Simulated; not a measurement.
BeS (zinc blende, F-43m), LDA (plane waves, PAW): ε∞ = 5.43, cell volume 27.58 Å³. Infrared-active transverse modes:

| ω_TO (cm⁻¹) | oscillator strength S_xx (e²/amu) |
|---|---|
| 592.7 | 0.3368 |

Problem. Compute the static dielectric constant.

Solution. Each mode adds (4.921e7/V) S/ω²: 1.71. So ε0 = 7.14.

Problem. What LO frequency does the Lyddane–Sachs–Teller relation give?

Solution. ω_LO = ω_TO √(ε0/ε∞) = 680 cm⁻¹.

The cell was relaxed with LDA under the symmetry of its start.

Potentials: the earlier of the program's two PAW sets. The files were generated under PBE; for other functionals the program regenerates the frozen cores, and for LDA and PBEsol the local potential too.
